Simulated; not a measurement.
Question: ZnSnO$_{3}$ in space group R3c (No. 161; Zn on 6a, Sn on 6a, O on 18b) is relaxed with plane-wave PAW PBE. What lattice parameters of the conventional cell result?

Answer: a = 5.342 Å, c = 14.209 Å.

Question: Give the free coordinates with the occupied sites.

Answer: In one choice of origin and axes:

```csv
atom,site,symmetry,x,y,z
Zn,6a,3.,0.0000,0.0000,0.2063
Sn,6a,3.,0.0000,0.0000,0.4878
O,18b,1,0.0244,0.3689,0.2519
```

Question: Is it a metal or does it have a gap at this level?

Answer: A gap of 1.10 eV, direct.

The PBE relaxation kept the symmetry of its start. Spin–orbit coupling is left out wherever it is not named.

Potentials: the later of the program's two PAW sets.
